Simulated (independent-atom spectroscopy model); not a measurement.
# X-ray reflectivity of Sn / CaF₂ / MoSe₂ / Fe / GaAs

Model calculation of the specular X-ray reflectivity by Parratt recursion with Névot-Croce roughness and Henke factors; no beam divergence or background; θ is the grazing angle of incidence, not 2θ. Photon energy 10000 eV; layers from the top.

| layer | density (g/cm³) | thickness (nm) | roughness of its top (nm) |
| --- | --- | --- | --- |
| Sn | 7.08 | 4.29 | 0.48 |
| CaF₂ | 2.93 | 7.23 | 0.57 |
| MoSe₂ | 6.67 | 2.39 | 0.29 |
| Fe | 7.29 | 45.6 | 0.64 |
| GaAs | 5.32 | substrate | 0.22 |

(θ (°), log₁₀ R): (0.060, -0.02), (0.070, -0.02), (0.080, -0.02), (0.090, -0.02), (0.100, -0.03), (0.110, -0.03), (0.120, -0.03), (0.130, -0.04), (0.140, -0.04), (0.150, -0.05), (0.160, -0.05), (0.170, -0.06), (0.180, -0.06), (0.190, -0.07), (0.200, -0.08), (0.210, -0.09), (0.220, -0.11), (0.230, -0.13), (0.240, -0.17), (0.250, -0.24), (0.260, -0.37), (0.270, -0.62), (0.280, -0.73), (0.290, -0.50), (0.300, -0.40), (0.310, -0.42), (0.320, -0.46), (0.330, -0.52), (0.340, -0.61), (0.350, -0.63), (0.360, -0.68), (0.370, -0.81), (0.380, -0.90), (0.390, -0.92), (0.400, -0.98), (0.410, -1.16), (0.420, -1.34), (0.430, -1.37), (0.440, -1.40), (0.450, -1.57), (0.460, -1.87), (0.470, -1.99), (0.480, -1.88), (0.490, -1.91), (0.500, -2.14), (0.510, -2.33), (0.520, -2.12), (0.530, -1.95), (0.540, -1.96), (0.550, -2.12)

The reflectivity stays below one half from 0.26° on. Away from its ends the grid shows 3 minima deeper than 0.02 in log₁₀ R, and log₁₀ R is -2.1 at 0.55°.
